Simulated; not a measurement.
Input file for the program:

Input:
```yaml
crystal:
  lattice:
    - [1.679808353, -8.713879249, 0.0]
    - [1.679808353, 8.713879249, 0.0]
    - [0.0, 0.0, 13.0122021409]
  atoms:
    - { symbol: Ta, position: [0.2783735347, 0.7216264653, 0.7498216651] }
    - { symbol: Ta, position: [0.7216264653, 0.2783735347, 0.2498216651] }
    - { symbol: Ta, position: [0.6095689143, 0.3904310857, 0.7498863449] }
    - { symbol: Ta, position: [0.3904310857, 0.6095689143, 0.2498863449] }
    - { symbol: Ta, position: [0.9435579915, 0.0564420085, 0.7502414269] }
    - { symbol: Ta, position: [0.0564420085, 0.9435579915, 0.2502414269] }
    - { symbol: Cu, position: [0.2793502416, 0.7206497584, 0.9637512433] }
    - { symbol: Cu, position: [0.7206497584, 0.2793502416, 0.4637512433] }
    - { symbol: Cu, position: [0.0534475395, 0.9465524605, 0.0364671591] }
    - { symbol: Cu, position: [0.9465524605, 0.0534475395, 0.5364671591] }
    - { symbol: S, position: [0.2805998047, 0.7194001953, 0.3701953135] }
    - { symbol: S, position: [0.7194001953, 0.2805998047, 0.8701953135] }
    - { symbol: S, position: [0.6087369442, 0.3912630558, 0.3700279725] }
    - { symbol: S, position: [0.3912630558, 0.6087369442, 0.8700279725] }
    - { symbol: S, position: [0.9453792037, 0.0546207963, 0.3682574966] }
    - { symbol: S, position: [0.0546207963, 0.9453792037, 0.8682574965] }
    - { symbol: S, position: [0.7216933091, 0.2783066909, 0.6324944256] }
    - { symbol: S, position: [0.2783066909, 0.7216933091, 0.1324944256] }
    - { symbol: S, position: [0.0572827679, 0.9427172321, 0.6305816619] }
    - { symbol: S, position: [0.9427172321, 0.0572827679, 0.1305816619] }
    - { symbol: S, position: [0.385774138, 0.614225862, 0.6282752906] }
    - { symbol: S, position: [0.614225862, 0.385774138, 0.1282752906] }
kpoints:
  mp_grid: { grid: [12, 12, 4] }
hamiltonian:
  xc: r2scan
  pseudopotentials: { kind: paw }
scf:
  occupations: { method: gaussian, width: 0.05 }
relax:
  f_tol: 0.01
  max_steps: 60
  cell: { stress_tol: 0.015 }
output: { eigenvalues: true }
```

Output (shortened):

```
basis.fft_grid_basis auto: the FFT boxes are laid along the combinations [[1, 1, 0], [0, 1, 0], [0, 0, 1]] of the cell's own vectors, 3.360, 8.874 and 13.012 Å …
Pseudopotential: Ta, paw, valence charge 13
Pseudopotential: Cu, paw, valence charge 19
Pseudopotential: S, paw, valence charge 6
Functional definition: r2SCAN
Crystal: 22 atoms, lattice volume = 380.936 Å³
Basis set: ecut = 500 eV, 9615 PW (Γ), FFT grids on a1+a2, a2, a3, exchange–correlation on 100×288×384 points (64 copies of the dense FFT grid, shifted against one another)
Bands: 136, of which v1, the nominal top of the filled ones, is band 113 counted from 1 (112 counted from 0)
Symmetry: 4 space group operations
Space group: Cmc21 (ITA 36), of the structure as read, at distance tolerance 7.2e-5 Å
k-points: 129 of 576 (time reversal used)
SCF 1 converged in 10 iterations: F = -97083.686663 eV  dr2 = 6.70e-9
relax step   1: F+E_penalty+E_count = -97083.68666306 eV  Δ(F+E_penalty+E_count) = +0.000e0 eV  max|allowed force component| = 3.204e-2 eV/Å  Δτ_max = 0.0000 Å  P = +0.007 GPa  Ω = 380.936 Å³  (10 SCF iters, dr2 threshold 1.00e-7 eV, accepted)
Crystal: 22 atoms, lattice volume = 381.096 Å³
Basis set: ecut = 500 eV, 9623 PW (Γ), FFT grids on a1+a2, a2, a3, exchange–correlation on 100×288×384 points (64 copies of the dense FFT grid, shifted against one another)
SCF 2 converged in 6 iterations: F = -97083.686615 eV  dr2 = 2.71e-8
relax step   2: F+E_penalty+E_count = -97083.68661515 eV  Δ(F+E_penalty+E_count) = +4.791e-5 eV  max|allowed force component| = 1.819e-2 eV/Å  Δτ_max = 0.0025 Å  P = -0.014 GPa  Ω = 381.096 Å³  energy of the carried Pulay correction = -4.739e-5 eV  (6 SCF …
Crystal: 22 atoms, lattice volume = 381.022 Å³
SCF 3 converged in 10 iterations: F = -97083.686836 eV  dr2 = 3.30e-12
relax step   3: F+E_penalty+E_count = -97083.68683604 eV  Δ(F+E_penalty+E_count) = -1.730e-4 eV  max|allowed force component| = 1.530e-3 eV/Å  Δτ_max = 0.0014 Å  P = -0.004 GPa  Ω = 381.022 Å³  energy of the carried Pulay correction = -2.527e-5 eV  (10 SCF iters, accepted)
Crystal: 22 atoms, lattice volume = 381.022 Å³
SCF 4 converged in 5 iterations: F = -97083.686862 eV  dr2 = 1.62e-11
relax step   4: F+E_penalty+E_count = -97083.68686199 eV  Δ(F+E_penalty+E_count) = -2.595e-5 eV  max|allowed force component| = 1.532e-3 eV/Å  Δτ_max = 0.0000 Å  P = -0.004 GPa  Ω = 381.022 Å³  stress off target by 6.86e-3 GPa  SCF on the basis re-selected at …
SCF converged after 5 iterations
Stability not checked: this state was not tested for a lower state beside it, because too few of the mixer's solves of this state at the end of the SCF gave a …
Free energy (F): -97083.686862 eV
Harris-Foulkes:  -97083.686862 eV  (|F-HF|=1.46e-11)
Internal energy: -97083.679986 eV  (E = F + TS)
E sigma→0 (E₀):  -97083.683424 eV
Entropy (-TS):   -0.006876 eV (-0.313 meV/atom)
Fermi energy:    11.613560 eV
--- Per-component energies (eV) ---
  E_band       = -2960.176735
  E_kinetic    = 4705.632399
  E_local      = -29384.766945  (includes V_loc(G=0)·N_el)
  E_nonlocal   = 2032.243462
  E_hartree    = 12648.745138
  E_xc         = -2670.573625
  E_vxc        = -2973.246929  (∫ρ·V_xc dr)
  E_paw        = -64587.879858  (= ΣΔE_a)
  E_vpaw       = -2791.728213  (= ΣTr[D̂ρ^β])
  E_aug_tail   = 0.001108  (compensation charges beyond the density's cutoff)
  E_vtau       = 154.197616  (kinetic-family band-sum trace: ∫τ·v_τ [+ j·A + Jᵃ·Aᵃ] dr)
  E_ewald      = -19820.022351
  E_core_change = -7.059315  (= ΣΔE_core)
  E_smearing   = -0.006876  (= −TS)
  E_closure    = 0.000000  (closes the sum)
  Σ components = -97083.686862   (vs F -97083.686862, Δ=0.00e0)
--- Forces (eV/Å), atoms counted from 1 ---
  atom   1  Ta     0.00000000    -0.00011048    -0.00087927
  atom   2  Ta     0.00000000     0.00011048    -0.00087927
  atom   3  Ta     0.00000000    -0.00032759     0.00010455
  atom   4  Ta     0.00000000     0.00032759     0.00010455
  atom   5  Ta     0.00000000    -0.00114838     0.00041620
  atom   6  Ta     0.00000000     0.00114838     0.00041620
  atom   7  Cu     0.00000000     0.00064588    -0.00101255
  atom   8  Cu     0.00000000    -0.00064588    -0.00101255
  atom   9  Cu     0.00000000    -0.00016217     0.00153027
  atom  10  Cu     0.00000000     0.00016217     0.00153027
  atom  11  S      0.00000000    -0.00010553     0.00024565
  atom  12  S      0.00000000     0.00010553     0.00024565
  atom  13  S      0.00000000     0.00064288     0.00108676
  atom  14  S      0.00000000    -0.00064288     0.00108676
  atom  15  S      0.00000000     0.00054953    -0.00083957
  atom  16  S      0.00000000    -0.00054953    -0.00083957
  atom  17  S      0.00000000    -0.00035574     0.00005390
  atom  18  S      0.00000000     0.00035574     0.00005390
  atom  19  S      0.00000000    -0.00034574     0.00004716
  atom  20  S      0.00000000     0.00034574     0.00004716
  atom  21  S      0.00000000    -0.00037356    -0.00076946
  atom  22  S      0.00000000     0.00037356    -0.00076946
  max |Σ_I F_I| component: 3.27e-5 eV/Å
--- Stress (GPa, compression-positive) ---
       -0.002425       0.000000       0.000000
        0.000000      -0.006861       0.000000
        0.000000       0.000000      -0.003859
  P = ⅓ Tr σ = -0.0044 GPa (-0.044 kbar)
--- Band table (eV; the first three rows and the last of 129) ---
  k-point 0: bands = ["-104.6887", "-104.6887", "-104.6324", "-104.6324", "-60.6369", "-60.6369", "-60.5778", "-60.5778", "-60.4863", "-60.4863", "-60.4823", "-60.4823", "-60.4316", "-60.4316", "-60.4298", "-60.4298", "-58.5103", "-58.5103", "-58.4974", …
  k-point 1: bands = ["-104.6887", "-104.6887", "-104.6324", "-104.6324", "-60.6369", "-60.6369", "-60.5778", "-60.5778", "-60.4863", "-60.4863", "-60.4823", "-60.4823", "-60.4316", "-60.4316", "-60.4298", "-60.4298", "-58.5103", "-58.5103", "-58.4974", …
  k-point 2: bands = ["-104.6887", "-104.6887", "-104.6324", "-104.6324", "-60.6369", "-60.6369", "-60.5778", "-60.5778", "-60.4863", "-60.4863", "-60.4823", "-60.4823", "-60.4316", "-60.4316", "-60.4298", "-60.4298", "-58.5103", "-58.5103", "-58.4974", …
  k-point 128: bands = ["-104.6887", "-104.6887", "-104.6324", "-104.6324", "-60.6369", "-60.6369", "-60.5778", "-60.5778", "-60.4863", "-60.4863", "-60.4823", "-60.4823", "-60.4316", "-60.4316", "-60.4298", "-60.4298", "-58.5102", "-58.5102", "-58.4976", …
--- Relaxed structure (3 steps of the walk, 2 accepted, 1 SCFs on fresh bases) ---
  F+E_penalty+E_count = -97083.68686199 eV   max|allowed force component| = 1.532e-3 eV/Å   (the final SCF, on the basis selected at the relaxed cell)
  cell:  # Å, volume = 381.0216 Å³
    - [1.6804741551496267, -8.713798929921982, 0.0]
    - [1.6804741551496267, 8.713798929921982, 0.0]
    - [0.0, 0.0, 13.01008755652068]
  atoms:
    - { symbol: Ta, position: [0.2783086583326302, 0.7216913416673697, 0.7498275402224769] }
    - { symbol: Ta, position: [0.7216913416673697, 0.2783086583326302, 0.249827540222477] }
    - { symbol: Ta, position: [0.6094909062477165, 0.3905090937522837, 0.7498763659952873] }
    - { symbol: Ta, position: [0.3905090937522837, 0.6094909062477165, 0.24987636599528737] }
    - { symbol: Ta, position: [0.9434900198591787, 0.05650998014082137, 0.7502365491319433] }
    - { symbol: Ta, position: [0.05650998014082137, 0.9434900198591787, 0.2502365491319432] }
    - { symbol: Cu, position: [0.2793381849805156, 0.7206618150194843, 0.9637016337967711] }
    - { symbol: Cu, position: [0.7206618150194843, 0.2793381849805156, 0.4637016337967711] }
    - { symbol: Cu, position: [0.053434833078548516, 0.9465651669214514, 0.03652100781134945] }
    - { symbol: Cu, position: [0.9465651669214514, 0.053434833078548516, 0.5365210078113494] }
    - { symbol: S, position: [0.2805785079859858, 0.7194214920140141, 0.37016755581784966] }
    - { symbol: S, position: [0.7194214920140141, 0.2805785079859858, 0.8701675558178495] }
    - { symbol: S, position: [0.6087319063566584, 0.3912680936433414, 0.3699938541484141] }
    - { symbol: S, position: [0.3912680936433414, 0.6087319063566584, 0.869993854148414] }
    - { symbol: S, position: [0.9453355998153773, 0.05466440018462271, 0.36828061953970725] }
    - { symbol: S, position: [0.05466440018462271, 0.9453355998153773, 0.8682806195397074] }
    - { symbol: S, position: [0.7217297733814493, 0.2782702266185507, 0.6324719237434229] }
    - { symbol: S, position: [0.2782702266185507, 0.7217297733814493, 0.13247192374342276] }
    - { symbol: S, position: [0.057319965674062556, 0.9426800343259374, 0.6306030503191834] }
    - { symbol: S, position: [0.9426800343259374, 0.057319965674062556, 0.13060305031918337] }
    - { symbol: S, position: [0.38583191858258853, 0.6141680814174114, 0.6283198994235946] }
    - { symbol: S, position: [0.6141680814174114, 0.38583191858258853, 0.1283198994235946] }
```

Cost: around 100 core-minutes (rough) on shared cores.

Space group Cmc2_1. The first step of the workflow began from a Materials Project structure, measured or hypothetical; the Crystallography Open Database copy checked does not list it. Its standing as an ambient phase is unchecked. The cell was relaxed with r²SCAN under the symmetry of its start; its stability against distortions is not shown here. The run is not spin-polarised. Scalar-relativistic: spin–orbit coupling is off unless named, which matters more the heavier the elements.

Potentials: the later of the program's two PAW sets.

The program is a plane-wave DFT code.
